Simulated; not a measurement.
Choice of functional: LaTl

```
CELL_PARAMETERS angstrom
3.97238 0.00000 0.00000
0.00000 3.97238 0.00000
0.00000 0.00000 3.97238
ATOMIC_POSITIONS crystal
La 0.00000 0.00000 0.00000
Tl 0.50000 0.50000 0.50000
```

Atom numbers follow the list: La1, Tl2.

The cell is the one relaxed in the Materials Project (mp-11488), not relaxed further here; entries there can be hypothetical.

No spin–orbit coupling, which matters for the heavy atoms here.

One fixed cell is solved with several functionals by LAPW (all electrons), scalar-relativistically. A positive pressure means that the functional wants a larger cell.

Sampling and basis: a Γ-centred 9×9×9 k mesh, Fermi–Dirac smearing of 0.08 eV, basis error target 1 meV/atom, no spin polarisation.

```csv
setting,P (GPa),"lowest level at Γ above −25 eV, from the valence-band top or, without a gap, the Fermi level (eV)"
LDA,-3.60,-16.50
PBEsol,-1.95,-16.49
r²SCAN,0.24,-17.41
PBE,0.83,-16.56
```

Cost: 4 timed runs behind this (inputs of 2 atoms) took 13 to 26 s of wall time each, on one thread (processor not recorded). The program was a development build.
